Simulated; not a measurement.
**YbTl₃: a bulk modulus from differences**

The cell was reached from a generator's guess, though it ends in a space group that the part of the Crystallography Open Database at hand lists for this formula.

Level of theory: DFT PBE, scalar-relativistic, plane waves, PAW. Settings of the last relaxation (4-atom cell): 420 eV, 8×8×8 k points, Gaussian smearing of 0.10 eV, no spin polarisation.

```
CELL_PARAMETERS angstrom
4.84391 0.00000 0.00000
0.00000 4.84391 0.00000
0.00000 0.00000 4.84391
ATOMIC_POSITIONS crystal
Yb 0.00000 0.00000 0.00000
Tl 0.00000 0.50000 0.50000
Tl 0.50000 0.00000 0.50000
Tl 0.50000 0.50000 0.00000
```

The cell was set to several volumes, with shape and atoms relaxed at each where symmetry leaves them free. Pressure is positive in compression, and energies count from the lowest row. No row has a gap on its mesh.

```tsv
row	V (Å³/atom)	P (GPa)	ΔE (meV/atom)
1	25.004	5.94	54.8
2	25.857	4.01	28.6
3	26.709	?	?
4	27.561	1.10	2.7
5	28.414	0.01	0.0
6	29.266	-0.89	2.6
7	30.119	-1.62	9.4
8	31.255	-2.41	24.0
```

Problem. Find B = −V·ΔP/ΔV from rows 4 and 6 and from rows 1 and 2, and from the two its slope B′ and its value B0 at zero pressure.

Solution. Rows 4 and 6 give −(27.561 + 29.266)/2 × (-0.89 − (1.10))/(29.266 − 27.561) = 33.2 GPa at a mean pressure of 0.11 GPa. Rows 1 and 2 give −(25.004 + 25.857)/2 × (4.01 − (5.94))/(25.857 − 25.004) = 57.5 GPa at a mean pressure of 4.97 GPa. So B′ = (57.5 − 33.2)/(4.97 − (0.11)) = 5.00 and B0 = 33.2 − 5.00 × (0.11) = 32.7 GPa. A third-order Birch–Murnaghan fit to all the energies gives B0 = 32.9 GPa and B′ = 5.4.

Problem. Estimate the pressure and energy of row 3.

Solution. From row 5, V0 = 28.414 × (1 + (0.01)/32.7) = 28.423 Å³/atom. Murnaghan's form P = (B0/B′)·[(V0/V)^B′ − 1] gives (32.7/5.00) × [(28.423/26.709)^5.00 − 1] = 2.39 GPa; the computed pressure is 2.41 GPa, so the estimate is off by -0.02 GPa. The work of compression from row 4, with the mean of the two pressures, gives ΔE = 2.7 + (2.39 + 1.10)/2 × (27.561 − 26.709)/160.2 × 1000 = 12.0 meV/atom (1 eV/Å³ = 160.2 GPa); the computed value is 11.8 meV/atom.

Spin–orbit coupling, which can matter for Tl, is left out. The 4f shell of Yb is treated without a Hubbard U. Trial moments died out on the coarse mesh, so the last step has no spin; another magnetic start might hold. All volumes keep the k mesh of the relaxed cell. A later test with randomly moved atoms came back to the same energy, though modes that don't fit the test's cell weren't probed.

Wall time of the runs with 4 atoms in the input, where recorded: PBE single point (8 runs), 8.4 to 16 s each; PBE cell relaxation (2 runs), 32 to 44 s each. They ran on one thread of Arm Neoverse V1. Launch command: `dft run input.yaml --threads 1 --pin off --max-ram 2560MiB --backend cpu --events-out ev --progress --plain --runs-dir out`. Each time covers all that its run computed. The hosts were shared with other jobs. The program was a development build.
